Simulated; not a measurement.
LiNbO3 in space group R-3c (No. 167; Li on 6a, Nb on 6b, O on 18e), plane-wave PAW PBEsol. The conduction-band minimum lies at F, with 3 equivalent valleys. Second derivatives d²E/dk² of the lowest band at one valley (eV·Å²), along Cartesian directions:

```
direction  d²E/dk²
---------  -------
[100]        9.767
[010]        12.86
[001]        16.95
[110]        8.634
[101]        22.56
[011]        20.22
```

Problem. Find the principal effective masses, the density-of-states mass and the conductivity mass.

Solution. Off-diagonal terms follow from H_xy = H[110] − (H_xx + H_yy)/2, and m*/mₑ = 7.620 eV·Å² over each eigenvalue: 0.32, 0.53, 6.9. One valley's DOS mass (m₁m₂m₃)^(1/3) = 1.1, conductivity mass 3/(Σ 1/mᵢ) = 0.58 mₑ.

Problem. What effective density of states Nc follows at 300 K for parabolic valleys?

Solution. Nc = 2.509e19 × 3 × (1.1)^(3/2) ≈ 8.7e19 cm⁻³.

The first step of the workflow began from a Materials Project structure, measured or hypothetical; the Crystallography Open Database files this formula in space group No. 167, but the cells were not matched. It is not the phase usual at ambient conditions (space group No. 161). Symmetry was held in the PBEsol relaxation; whether a distortion lowers the energy is not shown. The run is not spin-polarised. Scalar-relativistic: spin–orbit coupling is off unless named, which matters more the heavier the elements.

Potentials: the later of the program's two PAW sets.

Edges and masses are those of Kohn–Sham bands, whose gap is no quasiparticle gap.
